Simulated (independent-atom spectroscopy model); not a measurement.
# Ba₂NaSn₆As₆: electron backscattering and penetration

Material: Ba₂NaSn₆As₆, density 5.499 g/cm³ (from a DFT-relaxed cell). Monte Carlo simulation with 6000 electron tracks, free-atom Dirac elastic cross sections and the Joy-Luo stopping power; no straggling, secondaries or channelling.

Beam tilt 30° from the normal.

```
beam (keV)  backscatter coefficient  mean exit energy / beam energy  depth holding 99 % of tracks (nm)  median deposition depth (nm)  radius holding 90 % of exits (nm)
         3                     0.40                            0.73                                 93                            25                                 47
         5                     0.40                            0.73                                190                            55                                100
        50                     0.44                            0.75                               7800                          2200                               4300
```

Run: 2.1 s of CPU time on 1 thread of Intel(R) Xeon(R) Processor @ 2.60GHz (shared host), peak memory 0.87 GiB.
